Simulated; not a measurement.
All numbers below come from DFT PBE, scalar-relativistic, plane waves, PAW. All cells share a 420 eV cutoff and Γ-centred k meshes spaced at most about 0.3 Å⁻¹ (about 0.25 or finer for metals, 2π included). Spin is collinear.

Formation energies are uncorrected and refer to the elements' standard structures at the same level.

All energies are static (0 K, no zero-point motion). These runs have no spin–orbit coupling, which can matter for Pt. The magnetic state reached may not be the lowest.

The competitors are the elements and 4 reference phases of this chemical system (from databases or known types: Fe2Pt, Fe3Pt, FePt, FePt3), relaxed at the same level; other known phases may be missing.

Problem. Find a crystal containing Fe and Pt that lies within 0.1 eV/atom of the hull of database phases or under it, and is metallic.

Solution. FePt3, space group P-6m2 (No. 187), at -0.110 eV/atom against the elements, with no gap on its mesh. Fe has 6 Pt at 2.64 Å and 6 Fe at 2.75 Å; around Pt on a site of symmetry -6m2 lie 6 Pt at 2.75 Å and 6 Pt at 2.93 Å; Pt on a site of symmetry 3m is surrounded by 3 Fe at 2.64 Å, 6 Pt at 2.75 Å and 3 Pt at 2.93 Å.

```cif
data_structure
_symmetry_space_group_name_H-M 'P 1'
_symmetry_Int_Tables_number 1
_cell_length_a 2.7492
_cell_length_b 2.7492
_cell_length_c 9.1406
_cell_angle_alpha 90.000
_cell_angle_beta 90.000
_cell_angle_gamma 120.000
_cell_volume 59.83
loop_
_atom_site_label
_atom_site_type_symbol
_atom_site_fract_x
_atom_site_fract_y
_atom_site_fract_z
_atom_site_occupancy
Fe1 Fe 0.66667 0.33333 0.50000 1
Pt1 Pt 0.66667 0.33333 0.00000 1
Pt2 Pt 0.33333 0.66667 0.73108 1
Pt3 Pt 0.33333 0.66667 0.26892 1
```

The lowest competing phase:

```csv
phase,space group,source,share of atoms,ΔE_f (eV/atom)
FePt3,Pm-3m (No. 221),COD,1.0000,-0.194
```

The candidate lies 84 meV/atom above it. The candidate matches no cell in the subsets of the Crystallography Open Database and the Materials Project at hand. It is metastable at best. Whether it is a true minimum wasn't tested by phonons. It carries parallel moments up to 3.0 μB. Other answers may fit too; this one was computed.
